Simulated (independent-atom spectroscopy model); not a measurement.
Simulated primary fluorescence of a thick homogeneous sample (Sherman equation, xraylib cascade cross sections); no secondary enhancement or detector response. Only a fixed set of main lines is modelled (Kα, Kβ; from Sc Lℓ, Lη, Lα, Lβ1-4,6,15, Lγ1-3; from Gd Mα and Mβ, which are rough), and Siegbahn partners within 80 eV are merged at their weighted mean. Lines under 1 keV or 0.3 % are left out. Conditions: 17.479 keV photons, incidence 30°, take-off 60° from the surface.

Question: Which composition gives this spectrum?

| energy (keV) | relative intensity |
| --- | --- |
| 4.649 | 4.8 |
| 5.042 | 3.3 |
| 5.062 | 0.73 |
| 5.143 | 1.1 |
| 5.384 | 1.0 |
| 5.792 | 0.48 |
| 6.069 | 0.35 |
| 7.472 | 100.0 |
| 8.041 | 34.7 |
| 8.265 | 16.1 |
| 8.905 | 3.2 |

A. LaCu₃Ni₂
B. LaCu₂Ni₃
C. La₂Cu₃Ni
D. LaCuNi₄

Answer: D. Assignments: 4.649 La Lα1,2, 5.042 La Lβ1, 5.062 La Lβ4, 5.143 La Lβ3, 5.384 La Lβ2,15, 5.792 La Lγ1, 6.069 La Lγ2,3, 7.472 Ni Kα1,2, 8.041 Cu Kα1,2, 8.265 Ni Kβ1,3, 8.905 Cu Kβ1,3. In a thick sample the intensity ratios also depend on absorption in the matrix, so the composition follows only by matching a full calculation.
